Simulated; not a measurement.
# TiB₂: stiffness from a series of strains

```xyz
3
Lattice="3.0292 0.0000 0.0000 -1.5146 2.6234 0.0000 0.0000 0.0000 3.2284" Properties=species:S:1:pos:R:3 pbc="T T T"
Ti    0.0000    0.0000    0.0000
B     0.0000    1.7489    1.6142
B     1.5146    0.8745    1.6142
```

Atoms are numbered in the order listed.

Conventional cell: a = 3.029 Å, b = 3.029 Å, c = 3.228 Å, α = 90.00°, β = 90.00°, γ = 120.00°. Ti (atom 1) is surrounded by 12 B at 2.38 Å. Around B (atom 2) lie 3 B at 1.75 Å.

The geometry is COD entry 2002799, unchecked; take it as a test cell.

These are results of an electronic-structure code, DFT, PBEsol, all-electron LAPW, scalar-relativistic, not measurements.

Settings: a Γ-centred 15×15×13 k mesh, Fermi–Dirac smearing of 0.08 eV, basis error target 1 meV/atom, no spin polarisation.

The strain is applied along the Cartesian axes of the cell as listed (the other components stay zero). Fractional coordinates are held (clamped ions).

σ is the change of stress from the unstrained cell, whose pressure is -5.16 GPa (positive in compression); in σ tension is positive, so slopes are stress–strain coefficients at that pressure. In a metal the k mesh adds noise.

Only quantities that a quadratic follows smoothly over the whole series are listed; rougher ones are left out.

```csv
εzz,σzz (GPa),σxx (GPa)
-0.0300,-14.35,-3.20
-0.0200,-9.30,-2.05
-0.0100,-4.53,-0.98
0.0000,0.00,0.00
0.0100,4.29,0.90
0.0300,12.22,2.47
```

Question: Fit the series and read off the stiffness at zero strain.

Answer: Least-squares fits y = p0 + p1 x + p2 x² to the rows give σzz (GPa): p1 = 442, p2 = -1200; σxx (GPa): p1 = 94.4, p2 = -410. So C33 = 442 GPa and C13 = 94 GPa, for these axes.

Question: One run, at εzz = 0.0200, is withheld. Predict its row.

Answer: The fits give 8.38, 1.73; the run gave 8.36, 1.72.

Cost: 7 timed runs behind this (inputs of 3 atoms) took 21 to 30 s of wall time each (median 21 s), on one thread of Arm Neoverse V2. Launch command: `dft run input.yaml --threads 1 --pin off --max-ram 6144MiB --backend cpu --events-out ev --progress --plain --runs-dir out`. The hosts were shared with other jobs. The program was a development build.
